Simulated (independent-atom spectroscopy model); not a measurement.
# X-ray reflectivity of AlN / GaAs

Calculated: specular X-ray reflectivity by Parratt recursion with Névot-Croce roughness and Henke factors; no beam divergence or background; θ is the grazing angle of incidence, not 2θ. Photon energy 10000 eV; layers from the top.

```tsv
layer	density (g/cm³)	thickness (nm)	roughness of its top (nm)
AlN	3.02	6.88	0.59
GaAs	5.32	substrate	0.53
```

| θ (°) | log₁₀ R |
| --- | --- |
| 0.1 | 0.00 |
| 0.15 | -0.01 |
| 0.2 | -0.02 |
| 0.25 | -0.61 |
| 0.3 | -2.32 |
| 0.35 | -2.82 |
| 0.4 | -2.47 |
| 0.45 | -2.42 |
| 0.5 | -2.49 |
| 0.55 | -2.64 |
| 0.6 | -2.87 |
| 0.65 | -3.16 |
| 0.7 | -3.55 |
| 0.75 | -4.06 |
| 0.8 | -4.52 |
| 0.85 | -4.42 |
| 0.9 | -4.20 |
| 0.95 | -4.10 |
| 1 | -4.10 |
| 1.05 | -4.19 |
| 1.1 | -4.35 |
| 1.15 | -4.59 |
| 1.2 | -4.93 |
| 1.25 | -5.41 |
| 1.3 | -5.95 |
| 1.35 | -5.86 |
| 1.4 | -5.56 |
| 1.45 | -5.42 |
| 1.5 | -5.39 |
| 1.55 | -5.45 |
| 1.6 | -5.59 |
| 1.65 | -5.82 |
| 1.7 | -6.14 |
| 1.75 | -6.62 |
| 1.8 | -7.34 |
| 1.85 | -7.40 |
| 1.9 | -6.96 |
| 1.95 | -6.75 |
| 2 | -6.70 |
| 2.05 | -6.74 |

The reflectivity stays below one half from 0.25° on. Away from its ends the grid shows 4 minima deeper than 0.02 in log₁₀ R, and log₁₀ R is -6.7 at 2.05°.
